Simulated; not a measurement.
Input file for the unnamed code:

Unnamed-code input:
```yaml
crystal:
  lattice:
    - [0.0, 4.2962720343, 4.2962720343]
    - [4.2962720343, 0.0, 4.2962720343]
    - [4.2962720343, 4.2962720343, 0.0]
  atoms:
    - { symbol: Cs, position: [0.25, 0.25, 0.25] }
    - { symbol: Cs, position: [0.75, 0.75, 0.75] }
    - { symbol: Na, position: [0.5, 0.5, 0.5] }
    - { symbol: Al, position: [0.0, 0.0, 0.0] }
    - { symbol: H, position: [0.208342076, 0.791657924, 0.791657924] }
    - { symbol: H, position: [0.791657924, 0.208342076, 0.208342076] }
    - { symbol: H, position: [0.791657924, 0.208342076, 0.791657924] }
    - { symbol: H, position: [0.208342076, 0.791657924, 0.208342076] }
    - { symbol: H, position: [0.791657924, 0.791657924, 0.208342076] }
    - { symbol: H, position: [0.208342076, 0.208342076, 0.791657924] }
kpoints:
  mp_grid: { grid: [6, 6, 6] }
hamiltonian:
  xc: r2scan
  pseudopotentials: { kind: paw }
scf:
  occupations: { method: gaussian, width: 0.01 }
relax:
  f_tol: 0.01
  max_steps: 60
  cell: { stress_tol: 0.015 }
output: { eigenvalues: true }
```

Output (shortened):

```
Relaxation: its limit of steps is 60 (relax.max_steps)
Pseudopotentials: kind: paw
Pseudopotential: Cs, paw, valence charge 9
Pseudopotential: Na, paw, valence charge 9
Pseudopotential: Al, paw, valence charge 3
Pseudopotential: H, paw, valence charge 1
Functional definition: r2SCAN
Crystal: 10 atoms, lattice volume = 158.601 Å³
Basis set: ecut = 500 eV, 4015 PW (Γ), exchange–correlation on 180×180×180 points (64 copies of the dense FFT grid, shifted against one another)
Bands: 28, of which v1, the nominal top of the filled ones, is band 18 counted from 1 (17 counted from 0)
Symmetry: 48 space group operations
Space group: Fm-3m (ITA 225), of the structure as read, at distance tolerance 5.4e-5 Å
k-points: 16 of 216
PAW frozen core: Cs, regenerated for the run's functional
PAW frozen core: Na, regenerated for the run's functional
PAW frozen core: Al, regenerated for the run's functional
Initial wavefunctions: pseudopotential atomic-orbital guess
Eigensolver: davidson
Functional: x = r2scan, c = r2scan; τ floored in thin density (d = 2e-4 eV/Å³)
SCF iter   1: F=—  HF=-13499.779647 eV  |F-HF|=—  |Δ(HF+E_count)|=         —  Δρ=4.87e-3  dr2=2.93e-2  dr2_τ=1.69e-2  ethr=1.77e-3  ⟨swp⟩=7.2  Hψ=2416  notcnv=0  defer=5
all-band conjugate gradients solve this SCF's bands
preconditioner: auto → Resta (q_TF=auto, 2.131 Å⁻¹)
SCF iter   2: F=—  HF=-13499.822351 eV  |F-HF|=—  |Δ(HF+E_count)|=   4.27e-2  Δρ=2.52e-3  dr2=9.81e-3  dr2_τ=4.20e-4  ethr=8.13e-5  ⟨swp⟩=3.1  Hψ=1088  notcnv=0  defer=41
SCF iter   3: F=—  HF=-13499.822290 eV  |F-HF|=—  |Δ(HF+E_count)|=   6.04e-5  Δρ=4.34e-4  dr2=1.97e-4  dr2_τ=1.80e-5  ethr=2.73e-5  ⟨swp⟩=2.2  Hψ=626  notcnv=0  defer=41
SCF iter   4: F=—  HF=-13499.822406 eV  |F-HF|=—  |Δ(HF+E_count)|=   1.15e-4  Δρ=1.67e-4  dr2=3.33e-5  dr2_τ=2.82e-6  ethr=5.46e-7  ⟨swp⟩=2.0  Hψ=749  notcnv=0  defer=41
SCF iter   5: F=—  HF=-13499.822376 eV  |F-HF|=—  |Δ(HF+E_count)|=   2.92e-5  Δρ=2.98e-5  dr2=2.11e-6  dr2_τ=5.17e-8  ethr=9.25e-8  ⟨swp⟩=2.7  Hψ=647  notcnv=0  defer=41
SCF iter   6: F=-13499.822378 eV  HF=-13499.822378 eV  |F-HF|=1.15e-8  |Δ(HF+E_count)|=   1.02e-6  Δρ=6.61e-6  dr2=6.70e-8  dr2_τ=2.25e-9  ethr=2.78e-10  ⟨swp⟩=9.8  Hψ=2412  notcnv=0
SCF 1 converged in 6 iterations: F = -13499.822378 eV  dr2 = 6.70e-8
relax step   1: F+E_penalty+E_count = -13499.82237751 eV  Δ(F+E_penalty+E_count) = +0.000e0 eV  max|allowed force component| = 2.272e-3 eV/Å  Δτ_max = 0.0000 Å  P = -0.012 GPa  Ω = 158.601 Å³  (6 SCF iters, dr2 threshold 1.00e-7 eV, accepted)
Crystal: 10 atoms, lattice volume = 158.601 Å³
Initial density: handed on by an earlier stage of this run
Initial wavefunctions: pseudopotential atomic-orbital guess (no wavefunctions were taken with the density)
iter 1 solved again at ethr=1.22e-7 eV; its pass at ethr=3.10e-3 eV (dr2=4.39e-5 eV) is discarded
SCF iter   1: F=—  HF=-13499.822415 eV  |F-HF|=—  |Δ(HF+E_count)|=         —  Δρ=6.70e-6  dr2=6.83e-8  dr2_τ=2.29e-9  ethr=1.22e-7  ⟨swp⟩=4.4  Hψ=3765  notcnv=0
preconditioner: auto → Resta (q_TF=auto, 2.131 Å⁻¹)
SCF iter   2: F=—  HF=-13499.822378 eV  |F-HF|=—  |Δ(HF+E_count)|=   3.74e-5  Δρ=3.67e-6  dr2=2.30e-8  dr2_τ=7.41e-10  ethr=1.90e-10  ⟨swp⟩=2.2  Hψ=732  notcnv=0
SCF iter   3: F=—  HF=-13499.822378 eV  |F-HF|=—  |Δ(HF+E_count)|=   4.06e-9  Δρ=4.22e-7  dr2=3.88e-10  dr2_τ=1.88e-11  ethr=6.39e-11  ⟨swp⟩=2.0  Hψ=543  notcnv=0
SCF iter   4: F=—  HF=-13499.822378 eV  |F-HF|=—  |Δ(HF+E_count)|=  9.64e-11  Δρ=6.75e-8  dr2=9.24e-12  dr2_τ=1.37e-12  ethr=1.08e-12  ⟨swp⟩=2.0  Hψ=724  notcnv=0
SCF iter   5: F=-13499.822378 eV  HF=-13499.822378 eV  |F-HF|=3.64e-12  |Δ(HF+E_count)|=  3.64e-12  Δρ=1.72e-8  dr2=2.73e-13  dr2_τ=4.42e-14  ethr=1.00e-12  ⟨swp⟩=5.9  Hψ=1729  notcnv=0
SCF 2 converged in 5 iterations: F = -13499.822378 eV  dr2 = 2.73e-13
relax step   2: F+E_penalty+E_count = -13499.82237752 eV  Δ(F+E_penalty+E_count) = -8.513e-9 eV  max|allowed force component| = 2.236e-3 eV/Å  Δτ_max = 0.0000 Å  P = -0.012 GPa  Ω = 158.601 Å³  stress off target by 1.17e-2 GPa  SCF on the basis re-selected at this cell (its energy is not comparable with the rows above)  (5 SCF iters)
basis re-selected at this cell: Δ(F+E_penalty+E_count) = -8.513e-9 eV, ΔP =  0.000 GPa vs the last step
the relaxation is at rest under the 48 symmetry operations that the run kept from its start: a minimum is not shown …
SCF converged after 5 iterations
Stability not checked (too_few_readings)
Free energy (F): -13499.822378 eV
Harris-Foulkes:  -13499.822378 eV  (|F-HF|=3.64e-12)
Internal energy: -13499.822378 eV  (E = F + TS)
E sigma→0 (E₀):  -13499.822378 eV
Fermi energy:    4.666775 eV
--- Per-component energies (eV) ---
  E_band       = -331.491926
  E_kinetic    = 515.269473
  E_local      = -1860.905706  (includes V_loc(G=0)·N_el)
  E_nonlocal   = 191.680179
  E_hartree    = 670.530263
  E_xc         = -456.523604
  E_vxc        = -441.334915  (∫ρ·V_xc dr)
  E_paw        = -10930.254330  (= ΣΔE_a)
  E_vpaw       = -99.519214  (= ΣTr[D̂ρ^β])
  E_aug_tail   = -0.002570  (compensation charges beyond the density's cutoff)
  E_vtau       = 22.260311  (kinetic-family band-sum trace: ∫τ·v_τ [+ j·A + Jᵃ·Aᵃ] dr)
  E_ewald      = -1629.629465
  E_core_change = 0.013383  (= ΣΔE_core)
  E_smearing   =  0.000000  (= −TS)
  E_closure    = 0.000000  (closes the sum)
  Σ components = -13499.822378   (vs F -13499.822378, Δ=0.00e0)
  [band-id]    e_kinetic+e_local+e_nonlocal+2·e_hartree+e_vxc+e_vpaw+e_augmentation_tail+e_vtau = -331.491916   (vs E_band -331.491926, Δ=9.85e-6)
--- Forces (eV/Å), atoms counted from 1 ---
  atom   1  Cs     0.00000000     0.00000000     0.00000000
  atom   2  Cs     0.00000000     0.00000000     0.00000000
  atom   3  Na     0.00000000     0.00000000     0.00000000
  atom   4  Al     0.00000000     0.00000000     0.00000000
  atom   5  H     -0.00223557     0.00000000     0.00000000
  atom   6  H      0.00223557     0.00000000     0.00000000
  atom   7  H      0.00000000    -0.00223557     0.00000000
  atom   8  H      0.00000000     0.00223557     0.00000000
  atom   9  H      0.00000000     0.00000000    -0.00223557
  atom  10  H      0.00000000     0.00000000     0.00223557
  max |Σ_I F_I| component: 2.18e-18 eV/Å
--- Stress (GPa, compression-positive) ---
       -0.011740       0.000000       0.000000
        0.000000      -0.011740       0.000000
        0.000000       0.000000      -0.011740
  P = ⅓ Tr σ = -0.0117 GPa (-0.117 kbar)
  The stress holds the Pulay correction. Without it, at fixed plane waves, as pw.x and ABINIT print it: P = -0.0315 GPa
  The stress includes an estimate of the error left by incomplete SCF convergence (largest component  0.0000 GPa …
--- Band table (eV; the first three rows and the last of 16) ---
  k-point 0: bands = ["-50.3930", "-20.8034", "-20.8034", "-20.8034", "-17.6565", "-17.5003", "-4.3892", "-4.3892", "-4.3892", "-3.9278", "-3.9278", "-3.9278", "-2.4228", "0.9017", "0.9017", "0.9017", "2.8920", "2.8920", "6.0376", "9.7854", "9.7854", "9.7854", "10.4946", "10.4946", "11.3263", "11.3263", "11.3263", "12.3845"]
  k-point 1: bands = ["-50.3930", "-20.8035", "-20.8034", "-20.8034", "-17.6451", "-17.5100", "-4.4218", "-4.3734", "-4.3734", "-4.1201", "-3.9747", "-3.9747", "-2.1376", "0.9196", "1.0087", "1.0087", "2.9143", "2.9143", "6.4384", "9.0769", "9.7742", "9.7742", "10.4617", "10.4617", "10.6288", "11.0052", "11.0052", "12.0809"]
  k-point 2: bands = ["-50.3930", "-20.8037", "-20.8034", "-20.8034", "-17.6147", "-17.5370", "-4.5465", "-4.3256", "-4.3204", "-4.3204", "-4.0887", "-4.0887", "-1.6946", "1.0129", "1.2498", "1.2498", "2.9280", "2.9280", "7.1983", "8.2659", "9.5854", "9.5854", "9.7753", "10.2271", "10.2271", "10.8372", "10.8372", "12.1558"]
  k-point 15: bands = ["-50.3931", "-20.8038", "-20.8036", "-20.8034", "-17.5860", "-17.5607", "-5.0222", "-4.7215", "-4.4659", "-4.0664", "-3.8192", "-3.7814", "-1.4271", "1.0540", "1.5131", "1.7016", "2.4232", "3.1492", "7.9640", "8.5316", "8.6704", "9.0489", "9.1860", "9.9310", "10.1255", "10.8252", "11.0558", "11.4231"]
  band table: 28 of 28 bands, residual norms ≤ 1.0e-3 eV
--- Relaxed structure (1 steps of the walk, 1 accepted, 1 SCFs on fresh bases) ---
  F+E_penalty+E_count = -13499.82237752 eV   max|allowed force component| = 2.236e-3 eV/Å   (the final SCF, on the basis selected at the relaxed cell)
to start a new deck from the relaxed geometry:
  cell:  # Å, volume = 158.6008 Å³
    - [0.0, 4.2962720343, 4.2962720343]
    - [4.2962720343, 0.0, 4.2962720343]
    - [4.2962720343, 4.2962720343, 0.0]
  atoms:
    - { symbol: Cs, position: [0.25, 0.25, 0.25] }
    - { symbol: Cs, position: [0.7500000000000001, 0.7500000000000001, 0.7500000000000001] }
    - { symbol: Na, position: [0.5, 0.5, 0.5] }
    - { symbol: Al, position: [0.0, 0.0, 0.0] }
    - { symbol: H, position: [0.208342076, 0.791657924, 0.7916579239999999] }
    - { symbol: H, position: [0.791657924, 0.208342076, 0.208342076] }
    - { symbol: H, position: [0.791657924, 0.208342076, 0.7916579239999999] }
    - { symbol: H, position: [0.208342076, 0.791657924, 0.208342076] }
    - { symbol: H, position: [0.791657924, 0.791657924, 0.208342076] }
    - { symbol: H, position: [0.208342076, 0.208342076, 0.791657924] }
```

Cost: about 18 core-seconds (a rough figure) on shared cores.

The first step of the workflow began from a Materials Project structure, measured or hypothetical; the Crystallography Open Database copy checked does not list it. Its standing as an ambient phase is unchecked. The cell was relaxed with r²SCAN under the symmetry of its start; its stability against distortions is not shown here. Scalar-relativistic: spin–orbit coupling is off unless named, which matters more the heavier the elements.

Potentials: the later of the program's two PAW sets.

The unnamed code is a plane-wave DFT program.
